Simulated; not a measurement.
W$_{2}$C (space group P-31m)

```xyz
9
Lattice="5.2006 0.0000 0.0000 -2.6003 4.5038 0.0000 0.0000 0.0000 4.7375" Properties=species:S:1:pos:R:3 pbc="T T T"
W      1.7370     3.0085     1.1740
W      0.8633     1.4953     3.5634
W      1.7266     0.0000     1.1740
W      3.4739     0.0000     3.5634
W     -0.8633     1.4953     1.1740
W     -1.7370     3.0085     3.5634
C      0.0000     0.0000     0.0000
C      2.6003     1.5013     2.3687
C      0.0000     3.0025     2.3687
```

The slice is a (-1 1 0 0) plane (indices of the conventional cell) through the point (0.000, 0.668, 0.752) (fractional), spanned by u = [001] and v = [110] in vectors of this cell: u (4.74 Å) and v (5.20 Å, at 90° to u). It covers one period; positions are fractions (u, v).

All values below come from PBEsol (plane waves to 420 eV, PAW, scalar-relativistic). k mesh 10×10×10. Near the nuclei the fields are pseudised (PAW); where an atom keeps semicore shells as valence, they peak there. Spin-orbit coupling is left out, though W is heavy. This structure of W2C comes from the Materials Project and wasn't matched to a measured cell, so whether it has been observed is unchecked. W2C is run without spin polarisation. W2C was relaxed with its symmetry unable to fall.

Three fields on this plane, each scaled to ten steps between its own extremes (0 low, 9 high; the total valence density on a logarithmic scale, the potential cut 8 eV below its top; x marks points blanked near nuclei; v = 0 in the bottom row):

Map A
```
|xxxxx0267766666520xxxx|
|xxxx004666555555200xxx|
|xxx00156654444543000xx|
|xx00046765433331xx000x|
|00015787654332xxxxxx00|
|1246789876543xxxxxxxx0|
|5568999987653xxxxxxxx3|
|5678999987653xxxxxxxx3|
|5678999986542xxxxxxxx3|
|4567898764210xxxxxxxx3|
|34567874100000xxxxxx23|
|3456764000xx0000xx1333|
|445665100xxxxx00034544|
|55666300xxxxxxx0035555|
|6677620xxxxxxxx0025666|
|6677510xxxxxxxxx025666|
|5666520xxxxxxxx0025665|
|22344200xxxxxxx0035532|
|00002200xxxxxx00033100|
|xx00021000xxx00022000x|
|xxx00022000000133000xx|
|xxxx002443222355300xxx|
|xxxxx0256655566520xxxx|
|xxxxx0267766676510xxxx|
```

Map B
```
|xxxxx5332222222235xxxx|
|xxxx843322222223458xxx|
|xxx95332233333445679xx|
|xx75322222334456xx789x|
|65432111223346xxxxxx76|
|4321100112245xxxxxxxx5|
|4210000001246xxxxxxxx5|
|4210000001246xxxxxxxx6|
|4210000001246xxxxxxxx5|
|3211000112346xxxxxxxx5|
|33211112345667xxxxxx64|
|3322222357xx9887xx6544|
|332223369xxxxx97654433|
|22223358xxxxxxx8543222|
|2222335xxxxxxxx9532222|
|2222336xxxxxxxxx532222|
|2222335xxxxxxxx9532222|
|33333358xxxxxxx7433233|
|55433346xxxxxx96433445|
|xx85444468xxx85444468x|
|xxx96433445554433469xx|
|xxxx853333333323358xxx|
|xxxxx5332222222235xxxx|
|xxxxx5332222222235xxxx|
```

Map C
```
|xxxxx0356654332200xxxx|
|xxxx214676533233201xxx|
|xxx31257754333466312xx|
|xx20135665433589xx622x|
|00001345433358xxxxxx41|
|2101233322347xxxxxxxx5|
|5221222222359xxxxxxxx8|
|5321111112369xxxxxxxx9|
|5322222212359xxxxxxxx8|
|4322332210125xxxxxxxx7|
|33344431000014xxxxxx85|
|3456653002xx3237xx9853|
|346765214xxxxx21466433|
|45676312xxxxxxx1023323|
|4566521xxxxxxxx3012233|
|4566420xxxxxxxxx012334|
|4445420xxxxxxxx3013433|
|11233202xxxxxxx2123321|
|00012310xxxxxx31233100|
|xx10122002xxx21133112x|
|xxx30132100000133213xx|
|xxxx102332111233202xxx|
|xxxxx0245443334310xxxx|
|xxxxx0256554433200xxxx|
```

**Question.** Assign the maps to these fields: electron localisation function (ELF); valence electron density; electrostatic potential energy of an electron, from the cell's mean.

**Answer.** A is the electrostatic potential energy of an electron, from the cell's mean; B is the valence electron density; C is the electron localisation function (ELF).
